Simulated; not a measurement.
### Question
C in space group R-3m (No. 166; C on 6c, C on 6c) is relaxed with r²SCAN in a plane-wave PAW code. What lattice parameters of the conventional cell result?

### Answer
a = 2.456 Å, c = 21.916 Å.

### Question
Give the free coordinates with the occupied sites.

### Answer
In one choice of origin and axes:

| atom | site | symmetry | x | y | z |
|---|---|---|---|---|---|
| C | 6c | 3m | 0.0000 | 0.0000 | 0.0807 |
| C | 6c | 3m | 0.0000 | 0.0000 | 0.2526 |

### Question
Is it a metal or does it have a gap at this level?

### Answer
No gap at this level.

The first step of the workflow began from a Materials Project structure, measured or hypothetical; the Crystallography Open Database files this formula in space group No. 166, but the cells were not matched. It is not the phase usual at ambient conditions (space group No. 194, 227). Symmetry was held in the r²SCAN relaxation; its stability against distortions is not shown here. A crystal of weakly bound layers computed without a dispersion correction: the cell and the soft elastic constants depend strongly on that.

Potentials: the later of the program's two PAW sets.
